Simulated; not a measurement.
HfSi:
```xyz
2
Lattice="0.0000 2.6731 2.6731 2.6731 0.0000 2.6731 2.6731 2.6731 0.0000" Properties=species:S:1:pos:R:3 pbc="T T T"
Si     0.0000     0.0000     0.0000
Hf     2.6731     2.6731     2.6731
```

Relaxed with HSE06. Special points in fractions of this cell's reciprocal vectors: Γ (0.000, 0.000, 0.000); X (0.500, 0.000, 0.500); U (0.625, 0.250, 0.625); K (0.375, 0.375, 0.750); L (0.500, 0.500, 0.500); W (0.500, 0.250, 0.750).

**Question.** List the band energies nearest the Fermi level at these points for HSE06 (plane waves, PAW).

**Answer.** In eV from the Fermi level; about four levels below and three above (degenerate sets whole), none deeper than 8.9 eV; points with the same levels are listed once.

```
k                    below           above
-  -----------------------  --------------
Γ                        –  0.47 0.47 0.47
X              -3.78 -2.03  0.05 0.05 2.55
U  -8.37 -3.93 -3.62 -1.47  0.83 4.15 4.46
L  -7.90 -6.35 -2.52 -2.52  3.94 3.94 4.42
W  -8.26 -3.39 -3.39 -3.04  2.90 3.23 3.23
```

Space group Fm-3m (rock salt). The cell is a constructed one: a structure type filled with these elements; neither database checked (COD, Materials Project) lists it. COD files the formula under space group No. 62, so this cell is another polymorph or a model. Whether it is the stable phase at ambient conditions was not checked. The HSE06 relaxation kept the symmetry of its start; its stability against distortions is not shown here. The run is not spin-polarised. The hybrid run found no gap, on a coarse k-mesh. Scalar-relativistic: spin–orbit coupling is off unless named, which matters more the heavier the elements.

Potentials: the later of the program's two PAW sets.
